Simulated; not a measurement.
A starting guess for SiRu:

```
CELL_PARAMETERS angstrom
      4.69874     0.00000     0.00000
      0.00000     4.69874     0.00000
      0.00000     0.00000     4.69874
ATOMIC_POSITIONS crystal
  Ru 0.13652 0.13652 0.13652
  Ru 0.63652 0.36348 0.86348
  Ru 0.86348 0.63652 0.36348
  Ru 0.36348 0.86348 0.63652
  Si 0.84240 0.84240 0.84240
  Si 0.34240 0.65760 0.15760
  Si 0.15760 0.34240 0.65760
  Si 0.65760 0.15760 0.34240
```

Q: What pressure and largest force component does the unnamed program at the PBEsol level (PAW) find here?

A: -3.6 GPa and 0.25 eV/Å.

Q: Cell and atoms are relaxed under the start's symmetry. What changes?

A: The volume shrinks by 0.6 % and the energy changes by -9 meV/atom; space group P2_13. Structure at the end of this first relaxation, on a coarse k-mesh:
```
CELL_PARAMETERS angstrom
      4.68961     0.00000     0.00000
      0.00000     4.68961     0.00000
      0.00000     0.00000     4.68961
ATOMIC_POSITIONS crystal
  Ru 0.13109 0.13109 0.13109
  Ru 0.63109 0.36891 0.86891
  Ru 0.86891 0.63109 0.36891
  Ru 0.36891 0.86891 0.63109
  Si 0.83825 0.83825 0.83825
  Si 0.33825 0.66175 0.16175
  Si 0.16175 0.33825 0.66175
  Si 0.66175 0.16175 0.33825
```

The PBEsol relaxation kept the symmetry of its start. No spin polarisation was allowed.

Potentials: the later of the program's two PAW sets.
